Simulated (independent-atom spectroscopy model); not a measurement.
# Microprobe k-ratios of BaRh₂

Material: BaRh₂, density 9.195 g/cm³ (from a DFT-relaxed cell). Simulated microprobe data: single-scattering Monte Carlo (8000 tracks, Dirac elastic cross sections, Joy-Luo stopping), k-ratios against notional pure-element standards, absorption on the way out, no fluorescence or Coster-Kronig feeding. H to Be give no line.

Beam 10 keV at normal incidence, take-off angle 40°.

| line | mass share (%) | k-ratio | k / mass fraction | escaping fraction | mean depth (nm) |
| --- | --- | --- | --- | --- | --- |
| Ba Lα | 40.0 | 0.361 | 0.90 | 0.94 | 71 |
| Rh Lα | 60.0 | 0.602 | 1.00 | 0.91 | 88 |

Run: 0.41 s of CPU time on 1 thread of Intel(R) Xeon(R) Processor @ 2.60GHz (shared host), peak memory 0.87 GiB. The time includes the standards where they had not yet been cached.
